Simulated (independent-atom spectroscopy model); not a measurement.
**X-ray reflectivity of SiO₂ / WSe₂ / TaN / NiO / MgO**

Model calculation of the specular X-ray reflectivity by Parratt recursion with Névot-Croce roughness and Henke factors; no beam divergence or background; θ is the grazing angle of incidence, not 2θ. Photon energy 6930.3 eV; layers from the top.

```
layer  density (g/cm³)  thickness (nm)  roughness of its top (nm)
 SiO₂             1.87            26.8                       0.69
 WSe₂             8.69            5.06                       0.34
  TaN            12.23            37.3                       0.19
  NiO             5.93            34.2                       0.46
  MgO             3.58       substrate                        0.3
```

```tsv
θ (°)	log₁₀ R
0.06	0.00
0.07	0.00
0.08	-0.01
0.09	-0.01
0.1	-0.01
0.11	-0.01
0.12	-0.01
0.13	-0.01
0.14	-0.01
0.15	-0.01
0.16	-0.01
0.17	-0.02
0.18	-0.02
0.19	-0.02
0.2	-0.02
0.21	-0.03
0.22	-0.03
0.23	-0.04
0.24	-0.06
0.25	-0.08
0.26	-0.12
0.27	-0.19
0.28	-0.24
0.29	-0.20
0.3	-0.14
0.31	-0.11
0.32	-0.09
0.33	-0.09
0.34	-0.10
0.35	-0.11
0.36	-0.12
0.37	-0.14
0.38	-0.16
0.39	-0.18
0.4	-0.19
0.41	-0.19
0.42	-0.18
0.43	-0.18
0.44	-0.18
0.45	-0.19
0.46	-0.20
0.47	-0.23
0.48	-0.27
0.49	-0.33
0.5	-0.42
0.51	-0.54
0.52	-0.69
0.53	-0.86
0.54	-0.99
0.55	-1.09
0.56	-1.21
0.57	-1.40
0.58	-1.55
0.59	-1.52
0.6	-1.51
0.61	-1.67
0.62	-2.06
0.63	-2.47
0.64	-2.47
0.65	-2.39
```

The reflectivity stays below one half from 0.49° on. Away from its ends the grid shows 3 minima deeper than 0.02 in log₁₀ R, and log₁₀ R is -2.4 at 0.65°.
